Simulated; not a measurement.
AlV2C and its competing phases

All numbers below come from an electronic-structure code, DFT PBE, scalar-relativistic, plane waves, PAW. Settings: cutoff 420 eV, Γ-centred meshes spaced at most about 0.3 Å⁻¹, and about 0.25 Å⁻¹ or finer for metals (2π included), Gaussian smearing. No spin polarisation.

The zero of energy is the elements' standard structures at the same level; no fitted shifts are applied.

These are static total energies at zero pressure. The reference form of C is held partly by dispersion forces, which this level lacks.

The competitors are the elements and 10 reference phases of this chemical system (from databases or known types, among them Al3V, Al3V12C8, Al4C3, AlV, AlV2, AlV2C, AlV3), relaxed at the same level; some compounds that the Crystallography Open Database lists aren't among them, so the margin is a lower bound.

The candidate was reached from: random cell.

```cif
data_structure
_symmetry_space_group_name_H-M 'P-3m1'
_symmetry_Int_Tables_number 164
_cell_length_a 2.8864
_cell_length_b 2.8864
_cell_length_c 6.7697
_cell_angle_alpha 90.000
_cell_angle_beta 90.000
_cell_angle_gamma 120.000
_cell_volume 48.85
loop_
_atom_site_label
_atom_site_type_symbol
_atom_site_symmetry_multiplicity
_atom_site_Wyckoff_symbol
_atom_site_fract_x
_atom_site_fract_y
_atom_site_fract_z
_atom_site_occupancy
Al1 Al 1 a 0.00000 0.00000 0.00000 1
V1 V 2 d 0.33333 0.66667 0.33388 1
C1 C 1 b 0.00000 0.00000 0.50000 1
```

Q: Is it stable, and against what?

A: Not the lowest form: another structure of the same formula lies lower. Its formation energy is -0.400 eV/atom. The lowest competing phase at this composition is this:

| phase | space group | source | share of atoms | ΔE_f (eV/atom) |
| --- | --- | --- | --- | --- |
| AlV2C | P6_3/mmc (No. 194) | Materials Project | 1.0000 | -0.526 |

The candidate lies 126 meV/atom above this phase (127 meV/atom from unrounded values). Its margin to the true hull is at least that. The candidate matches no cell in the subsets of the Crystallography Open Database and the Materials Project at hand. It is metastable at best. Whether it is a true minimum wasn't tested by phonons.
